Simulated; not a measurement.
BePt:
```
BePt
1.0
    2.77247     0.00000     0.00000
    0.00000     2.77247     0.00000
    0.00000     0.00000     2.92114
Be Pt
1 1
Cartesian
  1.38623   1.38623   1.46057
  0.00000   0.00000   0.00000
```

Relaxed with PBEsol. Special points in fractions of this cell's reciprocal vectors: Γ (0.000, 0.000, 0.000); X (0.000, 0.500, 0.000); M (0.500, 0.500, 0.000); Z (0.000, 0.000, 0.500); R (0.000, 0.500, 0.500); A (0.500, 0.500, 0.500).

Question: List the band energies nearest the Fermi level at these points for PBEsol with spin–orbit coupling (plane waves, PAW).

Answer: In eV from the Fermi level; about four levels below and three above (degenerate sets whole), none deeper than 8.9 eV; points with the same levels are listed once.

```
k                    below                    above
-  -----------------------  -----------------------
Γ  -2.32 -2.32 -1.49 -1.49      3.44 3.44 4.94 4.94
X  -4.06 -4.06 -1.89 -1.89    0.57 0.57 10.00 10.00
M  -2.00 -2.00 -0.42 -0.42      4.57 4.57 7.36 7.36
Z  -1.68 -1.68 -0.46 -0.46  10.45 10.45 10.51 10.51
R  -2.30 -2.30 -0.81 -0.81      3.70 3.70 7.01 7.01
A  -0.83 -0.83 -0.40 -0.40      2.97 2.97 3.92 3.92
```

Space group P4/mmm (nearly CsCl type). The cell is a constructed one: a structure type filled with these elements; neither database checked (COD, Materials Project) lists it. Its standing as an ambient phase is unchecked. The cell is a CsCl-type cell stretched along c (2.92 Å against 2.77 Å along a), so X and Z, equivalent in the cubic structure, have different levels here. Symmetry was held in the PBEsol relaxation; its stability against distortions is not shown here. No spin polarisation was allowed.

Potentials: the earlier of the program's two PAW sets. The files were generated under PBE; for other functionals the program regenerates the frozen cores, and for LDA and PBEsol the local potential too.
